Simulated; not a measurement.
**How far is this Ga2SnO2 from the hull?**

Theory: DFT PBE, scalar-relativistic, plane waves, PAW. All cells share a 420 eV cutoff and Γ-centred k meshes spaced at most about 0.3 Å⁻¹ (about 0.25 or finer for metals, 2π included). No spin polarisation.

The zero of energy is the elements' standard structures at the same level (O₂ as a molecule); no fitted shifts are applied. The references include grey tin.

These are static total energies at zero pressure. No dispersion correction is applied, so the spacing and binding between layers, chains or molecules are poorly described (Ga2SnO2 P6_3/mmc).

The competitors are the elements and 6 reference phases of this chemical system (from databases or known types: Ga2O, Ga2O3, GaSn3, Sn3O4, SnO, SnO2), relaxed at the same level; other known phases may be missing.

The candidate was reached from: Tm2TeO2 type (P6_3/mmc).

```cif
data_structure
_symmetry_space_group_name_H-M 'P 1'
_symmetry_Int_Tables_number 1
_cell_length_a 3.1743
_cell_length_b 3.1743
_cell_length_c 19.0604
_cell_angle_alpha 90.000
_cell_angle_beta 90.000
_cell_angle_gamma 120.000
_cell_volume 166.32
loop_
_atom_site_label
_atom_site_type_symbol
_atom_site_fract_x
_atom_site_fract_y
_atom_site_fract_z
_atom_site_occupancy
Ga1 Ga 0.66667 0.33333 0.38555 1
Ga2 Ga 0.66667 0.33333 0.11445 1
Ga3 Ga 0.33333 0.66667 0.88555 1
Ga4 Ga 0.33333 0.66667 0.61445 1
Sn1 Sn 0.00000 0.00000 0.75000 1
Sn2 Sn 0.00000 0.00000 0.25000 1
O1 O 0.66667 0.33333 0.57848 1
O2 O 0.66667 0.33333 0.92152 1
O3 O 0.33333 0.66667 0.42152 1
O4 O 0.33333 0.66667 0.07848 1
```

The lowest competing mixture at this composition:

| phase | space group | source | share of atoms | ΔE_f (eV/atom) |
| --- | --- | --- | --- | --- |
| Ga | - | element | 0.1333 | -0.0013 |
| Sn | - | element | 0.2000 | 0.000 |
| Ga2O3 | C2/m (No. 12) | Materials Project | 0.6667 | -1.823 |

The lowest database cell of Ga (-0.0013) lies slightly below the reference, hence the non-zero entry.

Task: What are the hull's energy here, the candidate's formation energy and its margin?

Result: The hull lies at -1.216 eV/atom, the weighted sum of the last column. The candidate has -0.971 eV/atom, which is 0.24 eV/atom above it. The candidate matches no cell in the subsets of the Crystallography Open Database and the Materials Project at hand. The margin is far too high for a likely synthesis.
